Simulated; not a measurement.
A starting guess for AgW:

```
CELL_PARAMETERS angstrom
      1.60010    -4.86542     0.00000
      1.60010     4.86542     0.00000
      0.00000     0.00000     4.01592
ATOMIC_POSITIONS crystal
  Ag 0.63900 0.36100 0.25000
  W  0.91800 0.08200 0.25000
  Ag 0.36100 0.63900 0.75000
  W  0.08200 0.91800 0.75000
```

### Question
What pressure and largest force component does the unnamed program at the r²SCAN level (PAW) find here?

### Answer
31.4 GPa and 2.20 eV/Å.

### Question
Cell and atoms are relaxed under the start's symmetry. What changes?

### Answer
The volume grows by 6.9 % and the energy changes by -756 meV/atom; space group Cmcm. Structure at the end of this first relaxation, on an 11×11×8 k-mesh:
```
CELL_PARAMETERS angstrom
      1.35254    -5.52139     0.00000
      1.35254     5.52139     0.00000
      0.00000     0.00000     4.47528
ATOMIC_POSITIONS crystal
  Ag 0.68553 0.31447 0.25000
  W  0.94157 0.05843 0.25000
  Ag 0.31447 0.68553 0.75000
  W  0.05843 0.94157 0.75000
```

The start of the workflow was typed in or built on a structure type; neither database checked (COD, Materials Project) lists it. Its standing as an ambient phase is unchecked. The r²SCAN relaxation kept the symmetry of its start; whether a distortion lowers the energy is not shown. The run is not spin-polarised. Silver and tungsten are immiscible and form no known compound, so this cell is hypothetical. Spin–orbit coupling is left out wherever it is not named.

Potentials: the earlier of the program's two PAW sets. The files were generated under PBE; for other functionals the program regenerates the frozen cores, and for LDA and PBEsol the local potential too.
